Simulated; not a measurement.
According to DFT-PBE+D3(BJ) with PAW potentials, AlN in the rock salt structure (Fm-3m) relaxes to a = 4.035 Å. Al has 6 nearest neighbours from 2.02 Å (octahedral); N has 6 nearest neighbours from 2.02 Å (octahedral). Its formation energy from the elements is -1.34 eV/atom, with no fitted shifts.

The Kohn–Sham gap is 4.69 eV (indirect). The valence maximum lies at Γ and the conduction minimum at X (3 equivalent valleys). Electrons at the band edge weigh 0.34, 0.34, 0.58 mₑ (principal values).

An equation-of-state fit gives a bulk modulus of 265 GPa.

This is a known high-pressure phase of the composition, computed here at zero pressure and temperature. The PBE+D3(BJ) relaxation kept the symmetry of its start; its stability against distortions is not shown here. The volume moved by -38 % from the start of the relaxation. The references are the lowest solids computed at this level, not always the standard phases (solids in place of the gases).

Potentials: the later of the program's two PAW sets.
